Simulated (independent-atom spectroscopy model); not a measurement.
**X-ray reflectivity of ZrN / ZnSe / HfN / SiO₂**

Simulated: specular X-ray reflectivity by Parratt recursion with Névot-Croce roughness and Henke factors; no beam divergence or background; θ is the grazing angle of incidence, not 2θ. Photon energy 17479.3 eV; layers from the top.

```
layer  density (g/cm³)  thickness (nm)  roughness of its top (nm)
  ZrN             6.41            3.32                       0.72
 ZnSe             4.55            2.32                       0.68
  HfN            13.71            47.4                       0.73
 SiO₂              2.2       substrate                       0.99
```

(θ (°), log₁₀ R): (0.060, -0.01), (0.070, -0.01), (0.080, -0.01), (0.090, -0.01), (0.100, -0.02), (0.110, -0.02), (0.120, -0.02), (0.130, -0.03), (0.140, -0.04), (0.150, -0.05), (0.160, -0.06), (0.170, -0.07), (0.180, -0.10), (0.190, -0.14), (0.200, -0.20), (0.210, -0.30), (0.220, -0.52), (0.230, -0.91), (0.240, -1.33), (0.250, -1.44), (0.260, -1.79), (0.270, -1.54), (0.280, -1.81), (0.290, -1.75), (0.300, -1.59), (0.310, -1.94), (0.320, -1.76), (0.330, -1.68), (0.340, -2.02), (0.350, -1.91), (0.360, -1.79), (0.370, -2.09), (0.380, -2.17), (0.390, -1.97), (0.400, -2.16), (0.410, -2.48), (0.420, -2.27), (0.430, -2.29), (0.440, -2.68), (0.450, -2.73), (0.460, -2.55), (0.470, -2.77), (0.480, -3.28), (0.490, -3.05), (0.500, -2.99), (0.510, -3.42), (0.520, -4.00), (0.530, -3.54), (0.540, -3.55), (0.550, -4.09), (0.560, -5.31), (0.570, -4.21), (0.580, -3.96), (0.590, -4.12), (0.600, -4.82), (0.610, -4.42), (0.620, -3.95), (0.630, -3.98), (0.640, -4.38), (0.650, -4.21)

The reflectivity stays below one half from 0.21° on. Away from its ends the grid shows 12 minima deeper than 0.02 in log₁₀ R, and log₁₀ R is -4.2 at 0.65°. Above the critical angle this step would barely resolve the fastest fringes.
